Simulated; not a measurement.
A starting guess for Mg:

```
CELL_PARAMETERS angstrom
      0.00000     4.11342     4.11342
      4.11342     0.00000     4.11342
      4.11342     4.11342     0.00000
ATOMIC_POSITIONS crystal
  Mg 0.75000 0.75000 0.75000
  Mg 0.50000 0.50000 0.50000
  Mg 0.12500 0.62500 0.12500
  Mg 0.12500 0.12500 0.12500
  Mg 0.62500 0.12500 0.12500
  Mg 0.12500 0.12500 0.62500
```

Task: What pressure does DFT-r²SCAN with PAW potentials find here?

Result: 0.4 GPa.

Task: Cell and atoms are relaxed under the start's symmetry. What changes?

Result: The volume grows by 1.0 % and the energy changes by 0 meV/atom; space group Fd-3m. Structure at the end of this first relaxation, on a coarse k-mesh:
```
CELL_PARAMETERS angstrom
      0.00000     4.12696     4.12696
      4.12696     0.00000     4.12696
      4.12696     4.12696     0.00000
ATOMIC_POSITIONS crystal
  Mg 0.75000 0.75000 0.75000
  Mg 0.50000 0.50000 0.50000
  Mg 0.12500 0.62500 0.12500
  Mg 0.12500 0.12500 0.12500
  Mg 0.62500 0.12500 0.12500
  Mg 0.12500 0.12500 0.62500
```

The start of the workflow was typed in or built on a structure type; neither database checked (COD, Materials Project) lists it. It is not the phase usual at ambient conditions (space group No. 194). The r²SCAN relaxation kept the symmetry of its start; whether a distortion lowers the energy is not shown.

Potentials: the later of the program's two PAW sets.
